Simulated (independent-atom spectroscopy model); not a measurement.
## X-ray reflectivity of Rh / GaAs

Model calculation of the specular X-ray reflectivity by Parratt recursion with Névot-Croce roughness and Henke factors; no beam divergence or background; θ is the grazing angle of incidence, not 2θ. Photon energy 6930.3 eV; layers from the top.

```
layer  density (g/cm³)  thickness (nm)  roughness of its top (nm)
   Rh            11.18            7.25                       0.14
 GaAs             5.32       substrate                       0.23
```

```
θ (°)  log₁₀ R
  0.1    -0.02
 0.15    -0.03
  0.2    -0.04
 0.25    -0.05
  0.3    -0.07
 0.35    -0.09
  0.4    -0.17
 0.45    -0.25
  0.5    -0.35
 0.55    -0.48
  0.6    -0.64
 0.65    -0.86
  0.7    -1.12
 0.75    -1.44
  0.8    -1.84
 0.85    -2.29
  0.9    -2.52
 0.95    -2.39
    1    -2.23
 1.05    -2.14
  1.1    -2.12
 1.15    -2.14
  1.2    -2.21
 1.25    -2.32
  1.3    -2.48
 1.35    -2.69
  1.4    -2.95
 1.45    -3.27
  1.5    -3.54
 1.55    -3.54
  1.6    -3.36
 1.65    -3.19
  1.7    -3.08
 1.75    -3.03
  1.8    -3.02
 1.85    -3.05
  1.9    -3.12
 1.95    -3.23
    2    -3.39
 2.05    -3.59
  2.1    -3.85
 2.15    -4.11
  2.2    -4.24
 2.25    -4.13
  2.3    -3.95
 2.35    -3.80
  2.4    -3.71
 2.45    -3.66
  2.5    -3.65
 2.55    -3.68
  2.6    -3.75
 2.65    -3.86
  2.7    -4.01
 2.75    -4.20
  2.8    -4.43
 2.85    -4.65
  2.9    -4.71
 2.95    -4.60
    3    -4.44
 3.05    -4.31
```

The reflectivity stays below one half from 0.5° on. Away from its ends the grid shows 4 minima deeper than 0.02 in log₁₀ R, and log₁₀ R is -4.3 at 3.05°.
